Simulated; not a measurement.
# Computed properties of Ti

Ti:
```cif
data_Ti2
_chemical_formula_sum 'Ti2'
_space_group_name_H-M_alt 'P 1'
_space_group_IT_number 1
_cell_length_a 4.32715
_cell_length_b 4.32715
_cell_length_c 4.32715
_cell_angle_alpha 60.000
_cell_angle_beta 60.000
_cell_angle_gamma 60.000
loop_
_space_group_symop_operation_xyz
  'x, y, z'
loop_
_atom_site_label
_atom_site_type_symbol
_atom_site_fract_x
_atom_site_fract_y
_atom_site_fract_z
_atom_site_occupancy
Ti1 Ti 0.00000 0.00000 0.00000 1
Ti2 Ti 0.25000 0.25000 0.25000 1
```
Starting moments (μB, in the order of the atoms Ti Ti): 2.7 2.7.

Space group Fd-3m (No. 227), diamond; conventional cell a = b = c = 6.120 Å, α = β = γ = 90.00°.

Method: r²SCAN (plane waves, PAW). Structure relaxed to zero pressure with the same functional. Other levels are named where they apply.

Cell and energy:

| Property | Value |
|---|---|
| Volume per atom | 28.65 Å³ |
| Density | 2.77 g/cm³ |

Electronic structure:

| Quantity | Value |
|---|---|
| Electronic character | metallic (no gap) |
| Density of states at the Fermi level | 1.1 states/eV per atom (mean over ±0.08 eV) |

Magnetism:

| Item | Value |
|---|---|
| Magnetic order | ferromagnetic |
| Net moment | 2.76 μB per atom |

Mechanics:

| Item | Result |
|---|---|
| Bulk modulus (Birch–Murnaghan fit) | 33.0 GPa |
| Pressure derivative B′ | 1.5 |

The start of the workflow was typed in or built on a structure type; neither database checked (COD, Materials Project) lists it. It is not the phase usual at ambient conditions (space group No. 194). The cell was relaxed with r²SCAN under the symmetry of its start; its stability against distortions is not shown here. Magnetic state: ferromagnetic, chosen from 4 collinear starts compared on coarse meshes (ties went to the first, and starts can fall back to one state), not a proven ground state. Other orbital occupations within this spin state were not tried.

Potentials: the later of the program's two PAW sets.
